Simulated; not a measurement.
According to r²SCAN in a plane-wave PAW code, Tc in the dhcp (α-La type) structure (P6_3/mmc) relaxes to a = 2.736 Å, c = 8.771 Å. Tc on 2a has 12 nearest neighbours from 2.70 Å (cuboctahedral); Tc on 2c has 12 nearest neighbours from 2.70 Å (anticuboctahedral).

Electronic character: metallic (no gap).

The first step of the workflow began from a Materials Project structure, measured or hypothetical. Its sites differ from those of the usual phase in this space group: another stacking or structure type. Symmetry was held in the r²SCAN relaxation; its stability against distortions is not shown here. No spin polarisation was allowed. Axis ratios of metals converge slowly with the k-mesh, so a and c are less sure than the volume. Spin–orbit coupling is left out wherever it is not named.

Potentials: the later of the program's two PAW sets.
